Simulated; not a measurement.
An input:

Input:
```yaml
crystal:
  lattice:
    - [3.0933502818, -1.8561660656, 0.0]
    - [3.0933502818, 1.8561660656, 0.0]
    - [0.0, 0.0, 7.7966860047]
  atoms:
    - { symbol: Cl, position: [0.6375804584, 0.3624195416, 0.3865418434] }
    - { symbol: Cl, position: [0.8624195416, 0.1375804584, 0.8865418434] }
    - { symbol: Cl, position: [0.1375804584, 0.8624195416, 0.1134581566] }
    - { symbol: Cl, position: [0.3624195416, 0.6375804584, 0.6134581566] }
kpoints:
  mp_grid: { grid: [9, 9, 4] }
basis: { xc_grid: 2 }
hamiltonian:
  xc: lda
  pseudopotentials: { paw: { folder: ./paw }, kind: paw }
scf:
  occupations: { method: gaussian, width: 0.01 }
relax:
  f_tol: 0.01
  max_steps: 60
  cell: { stress_tol: 0.008 }
output: { eigenvalues: true }
```

**Question.** How many symmetry operations and irreducible k-points will the run report?

**Answer.** 8 operations, 75 of 324 k-points.

**Question.** With a cutoff of 420 eV, how many plane waves at Γ?

**Answer.** 1755.

It took roughly 21 core-seconds on shared server cores.

Space group Cmce (molecular I2 type). The LDA relaxation kept the symmetry of its start. The substance is a gas or liquid at ambient conditions; this is its low-temperature solid. A crystal of weakly bound units computed without a dispersion correction: the cell and the soft elastic constants depend strongly on that.

Potentials: the earlier of the program's two PAW sets. The files were generated under PBE; for other functionals the program regenerates the frozen cores, and for LDA and PBEsol the local potential too.

The program is a plane-wave DFT code.
